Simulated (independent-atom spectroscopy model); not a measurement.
CsMgPO₄: X-ray fluorescence

Material: CsMgPO₄, density 3.339 g/cm³ (from a DFT-relaxed cell). Calculated with the Sherman equation for a thick sample under monochromatic light: primary fluorescence only, ideal detector. Only a fixed set of main lines is modelled (Kα, Kβ; from Sc Lℓ, Lη, Lα, Lβ1-4,6,15, Lγ1-3; from Gd Mα and Mβ, which are rough), and Siegbahn partners within 80 eV are merged at their weighted mean. Lines under 1 keV or 0.3 % are left out.

Conditions: 59.54 keV photons, incidence 45°, take-off 45° from the surface.

```tsv
energy (keV)	assignment	relative intensity	depth (μm)
4.285	Cs Lα1,2	0.37	7.6
30.625	Cs Kα2	53.3	220
30.973	Cs Kα1	100.0	220
34.964	Cs Kβ1,3	34.1	260
35.819	Cs Kβ2	7.3	270
```

The depth is the 1/e sampling depth of each line in this geometry.

No peak is listed for Mg, P, O: its lines are not excited, lie outside the range or fall under the cut.
